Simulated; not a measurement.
Crystals of one structure type (zinc blende), relaxed and computed with plane-wave PAW LDA.

```json
[
 {"crystal": "BP", "a (Å)": "4.491", "gap (eV)": "1.14", "G_Hill (GPa)": "169", "Θ_D (K)": "1080", "electron conductivity mass (mₑ)": "0.31", "K_Hill (GPa)": "176"},
 {"crystal": "AlP", "a (Å)": "5.434", "gap (eV)": "1.42", "G_Hill (GPa)": "47.2", "Θ_D (K)": "541", "electron conductivity mass (mₑ)": "0.31", "K_Hill (GPa)": "90.0"},
 {"crystal": "GaP", "a (Å)": "…", "gap (eV)": "…", "G_Hill (GPa)": "…", "Θ_D (K)": "…", "electron conductivity mass (mₑ)": "…", "K_Hill (GPa)": "…"},
 {"crystal": "InP", "a (Å)": "5.826", "gap (eV)": "0.58", "G_Hill (GPa)": "34.0", "Θ_D (K)": "301", "electron conductivity mass (mₑ)": "0.046", "K_Hill (GPa)": "71.3"}
]
```

**Question.** Fill in the missing entries.

**Answer.** 
- GaP, a (Å): 5.391
- GaP, gap (eV): 1.38
- GaP, G_Hill (GPa): 56.0
- GaP, Θ_D (K): 444
- GaP, electron conductivity mass (mₑ): 0.30
- GaP, K_Hill (GPa): 90.2

All cells were relaxed under the symmetry of their starts (and spin orders); stability against distortions was not tested throughout. Spin–orbit coupling is left out wherever it is not named.

Potentials: the earlier of the program's two PAW sets. The files were generated under PBE; for other functionals the program regenerates the frozen cores, and for LDA and PBEsol the local potential too.
